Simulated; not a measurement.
Problem. ZrSi2 in space group Cmcm (No. 63; Zr on 4c, Si on 4c, Si on 4c) is relaxed with the unnamed program at the PBE level (PAW). What lattice parameters of the conventional cell result?

Solution. a = 3.706 Å, b = 14.802 Å, c = 3.677 Å.

Problem. Give the free coordinates with the occupied sites.

Solution. In one choice of origin and axes:

| atom | site | symmetry | x | y | z |
|---|---|---|---|---|---|
| Zr | 4c | m2m | 0.0000 | 0.1054 | 0.7500 |
| Si | 4c | m2m | 0.0000 | 0.5531 | 0.2500 |
| Si | 4c | m2m | 0.0000 | 0.2503 | 0.2500 |

Problem. Is it a metal or does it have a gap at this level?

Solution. No gap at this level.

The cell was relaxed with PBE under the symmetry of its start. The run is not spin-polarised. Spin–orbit coupling is left out wherever it is not named.

Potentials: the earlier of the program's two PAW sets.
